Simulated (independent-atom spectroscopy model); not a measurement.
LiNbCrO₄: ion backscattering

Material: LiNbCrO₄, density 4.256 g/cm³ (from a DFT-relaxed cell). Calculated for a thin film: kinematic factor at the mean atomic weight, Rutherford cross section in the laboratory frame with L'Ecuyer screening, area = atoms × cross section. Energy loss, isotope splitting and nuclear resonances are left out, resolution is ideal, and atoms about as light as the ion give no peak.

Conditions: 2 MeV ⁴He ions, scattering angle 120°.

```tsv
energy (keV)	assignment	relative intensity	kinematic factor	cross section (b/sr)
269	Li	0.33	0.1344	0.0128
927	O	14.3	0.4635	0.137
1587	Cr	34.2	0.7934	1.31
1757	Nb	100.0	0.8787	3.84
```

Q: How do the shares of the listed intensity compare with the atomic fractions?

A: Nb: 67.2 % of the intensity, 14.3 % of the atoms; Cr: 23.0 % of the intensity, 14.3 % of the atoms; O: 9.6 % of the intensity, 57.1 % of the atoms; Li: 0.2 % of the intensity, 14.3 % of the atoms. The Rutherford cross section grows roughly as Z².
